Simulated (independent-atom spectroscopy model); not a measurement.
X-ray reflectivity of TaN / ZnSe / SiO₂

Simulated: specular X-ray reflectivity by Parratt recursion with Névot-Croce roughness and Henke factors; no beam divergence or background; θ is the grazing angle of incidence, not 2θ. Photon energy 8047.8 eV; layers from the top.

```
layer  density (g/cm³)  thickness (nm)  roughness of its top (nm)
  TaN            12.28            8.04                       0.73
 ZnSe             4.53             9.6                       0.34
 SiO₂              2.2       substrate                       0.41
```

(θ (°), log₁₀ R): (0.100, -0.02), (0.150, -0.02), (0.200, -0.03), (0.250, -0.05), (0.300, -0.08), (0.350, -0.14), (0.400, -0.26), (0.450, -0.40), (0.500, -0.57), (0.550, -0.86), (0.600, -1.37), (0.650, -2.14), (0.700, -2.63), (0.750, -2.55), (0.800, -2.41), (0.850, -2.22), (0.900, -2.13), (0.950, -2.20), (1.000, -2.43), (1.050, -2.84), (1.100, -3.47), (1.150, -4.20), (1.200, -4.69), (1.250, -4.20), (1.300, -3.61), (1.350, -3.32), (1.400, -3.24), (1.450, -3.32), (1.500, -3.56), (1.550, -3.92), (1.600, -4.35), (1.650, -4.74), (1.700, -5.04), (1.750, -4.81), (1.800, -4.43), (1.850, -4.22), (1.900, -4.18), (1.950, -4.28), (2.000, -4.49), (2.050, -4.74), (2.100, -4.92), (2.150, -5.01), (2.200, -5.05), (2.250, -5.04), (2.300, -4.99), (2.350, -4.98), (2.400, -5.03), (2.450, -5.16), (2.500, -5.33), (2.550, -5.44)

The reflectivity stays below one half from 0.45° on. Away from its ends the grid shows 4 minima deeper than 0.02 in log₁₀ R, and log₁₀ R is -5.4 at 2.55°.
